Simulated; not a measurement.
## All-electron single point on Pd

System: Pd in a generated model structure, space group P-1, 2 atoms, 44.95 Å³ an atom.

Lattice in Å, fractional positions:
```yaml
crystal:
  lattice:
    - [-0.03264, 3.36121, -2.80809]
    - [-0.21908, -4.04378, -1.23612]
    - [-5.78413, 0.57606, -0.17607]
  atoms:
    - { symbol: Pd, position: [0.36307, 0.42473, 0.06818] }
    - { symbol: Pd, position: [0.66783, 0.06978, 0.05675] }
```

DFT with all electrons, full-potential LAPW; PBE, scalar-relativistic, point nuclei, basis target 0.25 meV an atom. Sampling: 2×2×1 (shift 0.5, 0.5, 0.0) k-points, Fermi–Dirac smearing of 0.15 eV. No spin polarisation. With so few k-points the values aren't converged over the zone. Atoms are numbered as listed.

Predict forces, stress and pressure.


| atom | Fx (eV/Å) | Fy (eV/Å) | Fz (eV/Å) |
| --- | --- | --- | --- |
| Pd1 | 0.027 | 0.324 | 2.106 |
| Pd2 | -0.027 | -0.324 | -2.106 |

Pressure 2.09 GPa; stress xx yy zz yz xz xy (GPa, compression positive): -1.81 3.71 4.36 5.41 0.17 0.59.

Cost: the PBE single point behind this (2 atoms in its input) took 4 s of wall time on one thread (processor not recorded). Launch command: `dft run in.yaml --backend cpu --pin off --plain --threads 1 --events-out e.ndjson --runs-dir o`. The host was shared, and the program was a development build.
